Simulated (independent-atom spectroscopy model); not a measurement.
X-ray reflectivity of ZrO₂ / MgO

Model calculation of the specular X-ray reflectivity by Parratt recursion with Névot-Croce roughness and Henke factors; no beam divergence or background; θ is the grazing angle of incidence, not 2θ. Photon energy 8047.8 eV; layers from the top.

| layer | density (g/cm³) | thickness (nm) | roughness of its top (nm) |
| --- | --- | --- | --- |
| ZrO₂ | 4.83 | 34.8 | 0.61 |
| MgO | 3.58 | substrate | 0.13 |

(θ (°), log₁₀ R): (0.080, -0.01), (0.110, -0.01), (0.140, -0.02), (0.170, -0.03), (0.200, -0.03), (0.230, -0.04), (0.260, -0.06), (0.290, -0.12), (0.320, -0.60), (0.350, -0.87), (0.380, -1.25), (0.410, -1.54), (0.440, -1.49), (0.470, -1.84), (0.500, -2.07), (0.530, -1.95), (0.560, -2.14), (0.590, -2.50), (0.620, -2.43), (0.650, -2.39), (0.680, -2.65), (0.710, -2.93), (0.740, -2.77), (0.770, -2.77), (0.800, -3.07), (0.830, -3.28), (0.860, -3.09), (0.890, -3.10), (0.920, -3.41), (0.950, -3.61), (0.980, -3.39), (1.010, -3.39), (1.040, -3.71), (1.070, -3.94), (1.100, -3.68), (1.130, -3.66), (1.160, -3.98), (1.190, -4.26), (1.220, -3.97), (1.250, -3.91), (1.280, -4.21), (1.310, -4.59), (1.340, -4.26), (1.370, -4.15), (1.400, -4.42), (1.430, -4.91), (1.460, -4.56), (1.490, -4.38), (1.520, -4.61), (1.550, -5.22), (1.580, -4.89), (1.610, -4.61), (1.640, -4.79), (1.670, -5.46), (1.700, -5.24), (1.730, -4.86), (1.760, -4.96), (1.790, -5.63), (1.820, -5.66), (1.850, -5.11)

The reflectivity stays below one half from 0.32° on. Away from its ends the grid shows 13 minima deeper than 0.02 in log₁₀ R, and log₁₀ R is -5.1 at 1.85°.
